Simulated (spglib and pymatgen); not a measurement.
Film: Na2CO3, P6₃/mmc (No. 194), a = b = 5.2106 Å, c = 6.0727 Å, α = β = 90.00°, γ = 120.00°.

Substrate: GaAs, F-43m (No. 216), a = b = c = 5.7502 Å, α = β = γ = 90.00°; face (111).

**Question.** How well do low-index faces of Na2CO3 match GaAs (111)? Give a small common cell within about 3 % in length and 1 % in angle.

**Answer.** This is not unique; one that fits is lattice matching after Zur and McGill, cells up to 250 Å², about 3 % in length and 1 % in angle, strain as put on the film; geometry alone, chemistry at the interface ignored.

```tsv
film face	film meshes	substrate meshes	area (Å²)	side 1 (Å)	side 2 (Å)	angle (°)	strain 1 (%)	strain 2 (%)
(001)	7	12	171.8	14.09	14.09	60.0	+2.2	+2.2
(100)	4	9	128.9	12.20	12.20	60.0	+1.1	+1.1
(110)	4	15	214.8	12.20	18.63	70.9	+0.4	-2.2
(101)	5	13	186.1	14.66	14.66	60.0	-2.7	-2.7
```

GaAs: The structure is the DFT-relaxed one (GGA, GGA+U or r2SCAN) of Materials Project entry mp-2534.

The structure is the DFT-relaxed one (GGA, GGA+U or r2SCAN) of Materials Project entry mp-20495. Analysis: spglib and pymatgen, 0.01 Å.
